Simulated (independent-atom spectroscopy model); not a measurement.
Model calculation of the refractive index n = 1 − δ + i β from Henke atomic scattering factors, independent atoms; the tables cover 30 eV to 30 keV.

The intended calculation: Ba₂ThCrTe₇, density 6.293 g/cm³, photon energy 2293.2 eV.

Problem. This was typed. What does the program do?

```yaml
formula: Ba2ThCrTe7
density: -6.293   # g/cm3
photon_energy: 2293.2   # eV
```

Solution. It refuses the input: density must be positive. The density has a minus sign. The sound input gives δ = 1.784e-04 and β = 3.720e-05.
